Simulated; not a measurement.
W2CO2:
```yaml
crystal:
  lattice:
    - [2.87980, 0.00000, 0.00000]
    - [-1.43990, 2.49398, 0.00000]
    - [0.00000, 0.00000, 37.00000]
  atoms:
    - { symbol: O, position: [0.00000, 0.00000, 0.42901] }
    - { symbol: W, position: [0.66667, 0.33333, 0.46223] }
    - { symbol: C, position: [0.00000, 0.00000, 0.50000] }
    - { symbol: W, position: [0.33333, 0.66667, 0.53777] }
    - { symbol: O, position: [0.00000, 0.00000, 0.57099] }
```
Free-standing layer in the xy plane with vacuum along z and no interaction between images.

Relaxed with PBE.

Problem. All from plane-wave PAW PBE, unless another level is named. Give the highest zone-centre frequency.

Solution. 780 cm^-1.

Problem. What about the dynamical stability at Γ?

Solution. no clearly imaginary mode.

Space group P-3m1 (M2XT2 MXene (hcp sites)-type). The layer was typed in or built on a layer type; whether it exists free-standing was not checked. Symmetry was held in the PBE relaxation. The run is not spin-polarised. No Hubbard U is applied. As this level gives no gap, phonon frequencies hold no LO–TO term and depend on the k-mesh and smearing (Fermi–Dirac, 0.1 eV here). Scalar-relativistic: spin–orbit coupling is off unless named, which matters more the heavier the elements.

Potentials: the later of the program's two PAW sets.
